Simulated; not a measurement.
Relaxed-ion elastic tensor of TlBr (CsCl type, Pm-3m) in GPa (Voigt order), the unnamed program at the r²SCAN level (PAW); density 7.40 g/cm³, 31.92 Å³ per atom.

```
      1     2     3    4    5    6
-  ----  ----  ----  ---  ---  ---
1  42.2  15.8  15.8  0.0  0.0  0.0
2  15.8  42.2  15.8  0.0  0.0  0.0
3  15.8  15.8  42.2  0.0  0.0  0.0
4   0.0   0.0   0.0  8.6  0.0  0.0
5   0.0   0.0   0.0  0.0  8.6  0.0
6   0.0   0.0   0.0  0.0  0.0  8.6
```

**Question.** Is the crystal mechanically stable?

**Answer.** Yes: the smallest eigenvalue of C is 8.6 GPa.

**Question.** Work out the Voigt, Reuss and Hill averages.

**Answer.** K_V = 24.6, K_R = 24.6, K_H = 24.6; G_V = 10.4, G_R = 10.0, G_H = 10.2 GPa.

**Question.** Give Young's modulus, Poisson's ratio, Pugh's ratio and the universal anisotropy index.

**Answer.** E = 9KG/(3K + G) = 26.9 GPa; ν = 0.32; K/G = 2.41 (ductile by the Pugh limit of 1.75); A_U = 5G_V/G_R + K_V/K_R − 6 = 0.22.

**Question.** Estimate the sound speeds and the Debye temperature.

**Answer.** v_l = √((K + 4G/3)/ρ) = 2270 m/s, v_t = √(G/ρ) = 1170 m/s, mean 1320 m/s; Θ = (h/k)(3n/4πV)^(1/3) v_m = 123 K.

**Question.** Give the Zener ratio and Young's modulus along [100], [110] and [111].

**Answer.** A = 2C44/(C11 − C12) = 0.65; 1/E = S11 − 2(S11 − S12 − S44/2)Γ with Γ = 0, 1/4, 1/3 gives 33.6, 25.0, 23.1 GPa.

The r²SCAN relaxation kept the symmetry of its start. The volume moved by -35 % from the start of the relaxation. Spin–orbit coupling is left out wherever it is not named.

Potentials: the later of the program's two PAW sets.
